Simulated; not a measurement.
With the unnamed program at the PBE level (PAW), BaCd2Sb2 in the trigonal phase (P-3m1; Ba on 1a, Cd on 2d, Sb on 2d) relaxes to a = 4.863 Å, c = 8.139 Å. Ba has 6 nearest neighbours from 3.53 Å (octahedral); Cd has 4 nearest neighbours from 2.93 Å (tetrahedral). Against the elements it lies at -0.56 eV/atom, with no fitted shifts.

Electronic character: no gap, with almost no states at the Fermi level (zero-gap or semimetallic).

The workflow started from a Materials Project entry (that database holds measured and hypothetical structures alike); the Crystallography Open Database copy checked does not list it. Whether it is the stable phase at ambient conditions was not checked. The PBE relaxation kept the symmetry of its start; its stability against distortions is not shown here. A small band overlap can be real or an error of a semilocal functional. The references are the lowest solids computed at this level, not always the standard phases. Scalar-relativistic: spin–orbit coupling is off unless named, which matters more the heavier the elements.

Potentials: the later of the program's two PAW sets.
